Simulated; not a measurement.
Rb$_{2}$NaFeF$_{6}$:
```xyz
10
Lattice="0.0000 4.2192 4.2192 4.2192 0.0000 4.2192 4.2192 4.2192 0.0000" Properties=species:S:1:pos:R:3 pbc="T T T"
Rb     6.3288     6.3288     6.3288
Rb     2.1096     2.1096     2.1096
Na     4.2192     4.2192     4.2192
Fe     0.0000     0.0000     0.0000
F      4.2192     6.4937     4.2192
F      4.2192     1.9447     4.2192
F      1.9447     4.2192     4.2192
F      6.4937     4.2192     4.2192
F      4.2192     4.2192     6.4937
F      4.2192     4.2192     1.9447
```
The run started spin-polarised and ended ferromagnetic.

Relaxed with r²SCAN.

Problem. Map the valence electron density (e/Å³), cut off at 2 on the plane through (0.750, 0.750, 0.750) spanned by u = [1, 0, 0] and v = [-1, 1, 1] in lattice vectors, from DFT-r²SCAN with PAW potentials.

Solution. x is the fraction of u, y of v (the angle between them is 90°; rows are the nearest grid lines); atoms in the plane: Rb at (0.00, 0.00), Rb at (0.00, 0.50), Na at (0.50, 0.75), Fe at (0.50, 0.25), F at (0.50, 0.48), F at (0.50, 0.02).
```
y \ x   0.000  0.100  0.167  0.267  0.367  0.467  0.533  0.633  0.733  0.833  0.900   1.00
------  -----  -----  -----  -----  -----  -----  -----  -----  -----  -----  -----  -----
1.00    0.810   2.00  0.619  0.072  0.628   2.00   2.00  0.630  0.072  0.619   2.00  0.810
0.925    1.90   1.01  0.272  0.037  0.129  0.593  0.594  0.129  0.037  0.272   1.01   1.90
0.850   0.179  0.098  0.043  0.020  0.043  0.228  0.228  0.043  0.020  0.043  0.098  0.179
0.775   0.016  0.019  0.026  0.032  0.276   2.00   2.00  0.277  0.031  0.026  0.019  0.016
0.700   0.028  0.025  0.026  0.027  0.169   2.00   2.00  0.169  0.027  0.026  0.025  0.028
0.625   0.477  0.233  0.079  0.021  0.039  0.118  0.119  0.039  0.021  0.079  0.233  0.477
0.550    2.00   1.55  0.427  0.050  0.248   1.80   1.80  0.248  0.050  0.427   1.55   2.00
0.450    2.00   1.54  0.426  0.064  0.567   2.00   2.00  0.567  0.064  0.426   1.54   2.00
0.375   0.477  0.233  0.083  0.044  0.161  0.607  0.606  0.160  0.045  0.083  0.233  0.477
0.300   0.029  0.029  0.043  0.091  0.416   2.00   2.00  0.417  0.091  0.043  0.030  0.029
0.225   0.016  0.024  0.046  0.112  0.733   2.00   2.00  0.730  0.112  0.046  0.024  0.016
0.150   0.180  0.100  0.052  0.052  0.156  0.681  0.680  0.155  0.052  0.052  0.100  0.180
0.0750   1.90   1.00  0.271  0.053  0.373   2.00   2.00  0.374  0.053  0.271   1.00   1.90
0.000   0.810   2.00  0.619  0.072  0.628   2.00   2.00  0.630  0.072  0.619   2.00  0.810
```

The density is the valence pseudo-density with augmentation charge, so density and ELF within about 1 Å of a nucleus are not all-electron values.

Space group Fm-3m. The first step of the workflow began from a Materials Project structure, measured or hypothetical; the Crystallography Open Database files this formula in space group No. 225, but the cells were not matched. Whether it is the stable phase at ambient conditions was not checked. The cell was relaxed with r²SCAN under the symmetry of its start; its stability against distortions is not shown here. The final state is ferromagnetic, chosen from 3 collinear starts compared on coarse meshes (ties went to the first, and starts can fall back to one state), not a proven ground state. Other orbital occupations within this spin state were not tried. No Hubbard U is applied.

Potentials: the later of the program's two PAW sets.
